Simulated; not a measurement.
Input file for the program:

Input:
```yaml
crystal:
  lattice:
    - [0.0, 1.7339025213, 1.7339025213]
    - [1.7339025213, 0.0, 1.7339025213]
    - [1.7339025213, 1.7339025213, 0.0]
  atoms:
    - { symbol: Ni, position: [0.0, 0.0, 0.0], spin: 0.79 }
kpoints:
  mp_grid: { grid: [20, 20, 20] }
  band_path:
    path:
      - [[0.0, 0.0, 0.0], [0.5, 0.0, 0.5], [0.625, 0.25, 0.625]]  # Γ-X-U
      - [[0.375, 0.375, 0.75], [0.0, 0.0, 0.0], [0.5, 0.5, 0.5], [0.5, 0.25, 0.75], [0.5, 0.0, 0.5]]  # K-Γ-L-W-X
    npoints: 18
hamiltonian:
  xc: r2scan
  dispersion: d4
  pseudopotentials: { kind: paw }
magnetization: { spin_polarized: true }
scf:
  n_extra_bands: 9
  convergence: { dr2_threshold: 0.0000000001 }
  occupations: { method: gaussian, width: 0.1 }
checkpoint: { write: metal.run }
output:
  forces: true
  stress: true
  eigenvalues: true
  cutoff_correction: 700 eV
  dos:
    e_range: [-15.0, 12.0]
    de: 0.05
    nscf_kmesh: { grid: [31, 31, 31] }
    projected: { site_lists: { cell: [Ni] } }
```

Output (shortened):

```
Pseudopotential: Ni, paw, valence charge 18
Functional definition: r2SCAN
Crystal: 1 atoms, lattice volume = 10.426 Å³
Basis set: ecut = 500 eV, 259 PW (Γ), exchange–correlation on 72×72×72 points (64 copies of the dense FFT grid, shifted against one another)
Bands: 18, of which v1, the nominal top of the filled ones, is band 9 counted from 1 (8 counted from 0)
Symmetry: 48 space group operations
Space group: Fm-3m (ITA 225), of the structure as read, at distance tolerance 2.2e-5 Å
k-points: 256 of 8000
Starting moments: Σ|m| = 0.79 μB on 1 of 1 site
iter 1 solved again at ethr=2.84e-3 eV; its pass at ethr=3.10e-3 eV (dr2=5.10e-1 eV) is discarded
SCF iter   1: F=—  HF=-5844.566521 eV  |F-HF|=—  |Δ(HF+E_count)|=         —  Δρ=7.48e-2 (↑1.42e-2 ↓7.48e-2)  dr2=3.13e-1  dr2_τ=5.45e-3  dr2_m=1.61e-1  M=0.860 μB ∫|m|=0.932 μB  β_m=1.00  ethr=2.84e-3  ⟨swp⟩=3.4  Hψ=70546  notcnv=0
Mixer restart at iter 1: flushing history
preconditioner: auto → none
SCF iter   2: F=—  HF=-5844.427832 eV  |F-HF|=—  |Δ(HF+E_count)|=   1.39e-1  Δρ=2.88e-2 (↑2.41e-2 ↓2.88e-2)  dr2=1.17e-1  dr2_τ=8.21e-4  dr2_m=1.79e-3  M=0.806 μB ∫|m|=0.933 μB  β_m=1.00  ethr=1.74e-3  ⟨swp⟩=3.9  Hψ=23387  notcnv=0  defer=464  κ⁻¹=1.0e0(r=1)
SCF iter   3: F=—  HF=-5844.764659 eV  |F-HF|=—  |Δ(HF+E_count)|=         —  Δρ=1.74e-2 (↑1.74e-2 ↓1.16e-2)  dr2=2.04e-2  dr2_τ=1.95e-4  dr2_m=4.52e-3  M=0.836 μB ∫|m|=0.981 μB  β_m=1.00  ethr=6.49e-4  ⟨swp⟩=2.4  Hψ=15999  notcnv=0  defer=1696
Mixer restart at iter 3: flushing history
SCF iter   4: F=—  HF=-5845.026078 eV  |F-HF|=—  |Δ(HF+E_count)|=   2.61e-1  Δρ=1.28e-2 (↑9.07e-3 ↓1.28e-2)  dr2=1.69e-2  dr2_τ=1.52e-4  dr2_m=4.30e-4  M=0.817 μB ∫|m|=0.978 μB  β_m=1.00  ethr=1.14e-4  ⟨swp⟩=2.9  Hψ=16808  notcnv=0  defer=1714  κ⁻¹=1.0e0(r=1)
SCF iter   5: F=—  HF=-5845.213545 eV  |F-HF|=—  |Δ(HF+E_count)|=   1.87e-1  Δρ=1.05e-2 (↑6.64e-3 ↓1.05e-2)  dr2=1.18e-2  dr2_τ=1.10e-4  dr2_m=4.41e-4  M=0.801 μB ∫|m|=0.968 μB  β_m=1.00  ethr=9.40e-5  ⟨swp⟩=2.4  Hψ=16244  notcnv=0  defer=1714  κ⁻¹=8.2e-2(r=2)…
SCF iter   6: F=—  HF=-5845.443442 eV  |F-HF|=—  |Δ(HF+E_count)|=   2.30e-1  Δρ=3.18e-3 (↑2.33e-3 ↓3.18e-3)  dr2=1.54e-3  dr2_τ=1.70e-5  dr2_m=1.56e-4  M=0.755 μB ∫|m|=0.930 μB  β_m=1.00  ethr=6.53e-5  ⟨swp⟩=2.8  Hψ=18146  notcnv=0  defer=1714  κ⁻¹=1.8e-3(r=3)…
SCF iter   7: F=—  HF=-5845.450453 eV  |F-HF|=—  |Δ(HF+E_count)|=   7.01e-3  Δρ=2.99e-3 (↑2.99e-3 ↓2.34e-3)  dr2=1.12e-4  dr2_τ=1.50e-5  dr2_m=5.49e-4  M=0.747 μB ∫|m|=0.912 μB  β_m=1.00  ethr=8.54e-6  ⟨swp⟩=2.0  Hψ=18085  notcnv=0  defer=1716  κ⁻¹=1.2e-3(r=4)…
SCF iter   8: F=—  HF=-5845.452315 eV  |F-HF|=—  |Δ(HF+E_count)|=   1.86e-3  Δρ=8.25e-4 (↑8.25e-4 ↓4.55e-4)  dr2=2.27e-5  dr2_τ=1.87e-6  dr2_m=7.29e-6  M=0.749 μB ∫|m|=0.913 μB  β_m=1.00  ethr=6.23e-7  ⟨swp⟩=2.2  Hψ=14066  notcnv=0  defer=1716  κ⁻¹=1.1e-3(r=5)…
SCF iter  18: F=-5845.453936 eV  HF=-5845.453936 eV  |F-HF|=6.00e-11  |Δ(HF+E_count)|=  5.38e-10  Δρ=4.33e-7 (↑1.33e-7 ↓4.33e-7)  dr2=6.02e-12  dr2_τ=5.63e-14  dr2_m=7.30e-12  M=0.744 μB ∫|m|=0.907 μB  ethr=1.00e-12  ⟨swp⟩=8.3  Hψ=47399  notcnv=0
SCF 1 converged in 18 iterations: F = -5845.453936 eV  dr2 = 6.02e-12
Stability not checked (another_mixer)
NSCF: frozen V_eff on 110 k-points
NSCF: frozen V_eff on 816 k-points
SCF converged after 18 iterations
Magnetization: 0.7442 μB (9.3721 up, 8.6279 down)
Absolute magnetization: 0.9085 μB (∫|ρ↑−ρ↓|, with the PAW one-centre terms)
Spin contamination: 0.0194 ħ² per cell (⟨S²⟩ above its minimum at these occupations)
Per-site moments (μB) at R_I (Å): [(0.8099191843207437, 1.011494740350338)]
Free energy (F): -5845.453936 eV
Harris-Foulkes:  -5845.453936 eV  (|F-HF|=6.00e-11)
Internal energy: -5845.447478 eV  (E = F + TS)
E sigma→0 (E₀):  -5845.450707 eV
Entropy (-TS):   -0.006459 eV (-6.459 meV/atom)
Estimated correction to a cutoff of 700 eV: -0.001980 eV
Fermi energy:    19.105244 eV
--- Per-component energies (eV) ---
  E_band       = -294.628397
  E_kinetic    = 282.405062
  E_local      = -3371.994246  (includes V_loc(G=0)·N_el)
  E_nonlocal   = 639.917862
  E_hartree    = 1411.663796
  E_xc         = -79.068098
  E_vxc        = -117.408740  (∫ρ·V_xc dr)
  E_paw        = -1643.739133  (= ΣΔE_a)
  E_vpaw       = -559.589708  (= ΣTr[D̂ρ^β])
  E_aug_tail   = 0.000243  (compensation charges beyond the density's cutoff)
  E_vtau       = 8.713727  (kinetic-family band-sum trace: ∫τ·v_τ [+ j·A + Jᵃ·Aᵃ] dr)
  E_ewald      = -3084.170764
  E_disp       = -0.162130  (pairwise vdW)
  E_core_change = -0.300069  (= ΣΔE_core)
  E_smearing   = -0.006459  (= −TS)
  E_closure    = 0.000000  (closes the sum)
  Σ components = -5845.453936   (vs F -5845.453936, Δ=0.00e0)
  [band-id]    e_kinetic+e_local+e_nonlocal+2·e_hartree+e_vxc+e_vpaw+e_augmentation_tail+e_vtau = -294.628209   (vs E_band -294.628397, Δ=1.88e-4)
--- Forces (eV/Å), atoms counted from 1 ---
  atom   1  Ni     0.00000000     0.00000000     0.00000000
  max |Σ_I F_I| component: 0.0 eV/Å
--- Stress (GPa, compression-positive) ---
       -0.003750       0.000000       0.000000
        0.000000      -0.003750       0.000000
        0.000000       0.000000      -0.003750
  P = ⅓ Tr σ = -0.0037 GPa (-0.037 kbar)
--- Band table (eV; the first three rows and the last of 512) ---
  k-point 0 ↑: bands = ["-88.7623", "-47.5150", "-47.5150", "-47.5150", "9.2585", "15.9912", "15.9912", "15.9912", "17.3666", "17.3666", "43.7263", "48.2630", "48.2630", "48.2630", "50.8260", "50.8260", "50.8260", "54.3869"]
  k-point 1 ↑: bands = ["-88.7614", "-47.5215", "-47.5160", "-47.5160", "9.3635", "15.9641", "16.0150", "16.0150", "17.3561", "17.3561", "43.4333", "46.7448", "47.9615", "47.9615", "51.2384", "51.2384", "51.8425", "55.2198"]
  k-point 2 ↑: bands = ["-88.7585", "-47.5400", "-47.5186", "-47.5186", "9.6746", "15.8894", "16.0800", "16.0800", "17.3313", "17.3313", "42.0334", "45.3097", "47.3804", "47.3804", "52.1031", "52.1031", "52.2766", "57.7861"]
  k-point 255 ↓: bands = ["-87.3424", "-46.3516", "-46.3516", "-46.2740", "15.1308", "16.3695", "16.3695", "18.0527", "19.6983", "27.3568", "27.3568", "29.6518", "31.2602", "51.0224", "51.0224", "53.9820", "59.2063", "71.3139"]
```

Cost: around 40 core-seconds (rough) on shared cores.

Symmetry was held in the r²SCAN+D4 relaxation. Magnetic state: ferromagnetic, chosen from 3 collinear starts compared on coarse meshes (ties went to the first, and starts can fall back to one state), not a proven ground state. Textbook magnetic order: ferromagnetic. Other orbital occupations within this spin state were not tried. For itinerant 3d metals, meta-GGAs of the SCAN family and hybrids are commonly reported to give too large moments. The pairwise dispersion correction was not fitted to metals.

Potentials: the later of the program's two PAW sets.

The program is a plane-wave DFT code.
